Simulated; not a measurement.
GaN:
```yaml
crystal:
  lattice:
    - [0.00000, 2.13404, 2.13404]
    - [2.13404, 0.00000, 2.13404]
    - [2.13404, 2.13404, 0.00000]
  atoms:
    - { symbol: N, position: [0.00000, 0.00000, 0.00000] }
    - { symbol: Ga, position: [0.50000, 0.50000, 0.50000] }
```

Relaxed with PBE. Special points in fractions of this cell's reciprocal vectors: Γ (0.000, 0.000, 0.000); X (0.500, 0.000, 0.500); U (0.625, 0.250, 0.625); K (0.375, 0.375, 0.750); L (0.500, 0.500, 0.500); W (0.500, 0.250, 0.750).

**Question.** List the band energies nearest the valence-band maximum at these points for DFT-PBE with PAW potentials.

**Answer.** In eV from the valence-band maximum; about four levels below and three above (degenerate sets whole), none deeper than 8.9 eV; … stands for higher levels left out; points with the same levels are listed once.

```
k              below        above
-  -----------------  -----------
Γ  -0.49 -0.49 -0.49       1.89 …
X  -6.91 -2.94 -2.94  0.41 7.77 …
U  -5.97 -5.63 -2.06  3.00 8.79 …
L  -8.11 -0.18 -0.18       4.56 …
W  -5.18 -5.18 -4.56  4.88 9.61 …
```

Space group Fm-3m (rock salt). This is a known high-pressure phase of the composition, computed here at zero pressure and temperature. Symmetry was held in the PBE relaxation; whether a distortion lowers the energy is not shown. Scalar-relativistic: spin–orbit coupling is off unless named, which matters more the heavier the elements.

Potentials: the later of the program's two PAW sets.
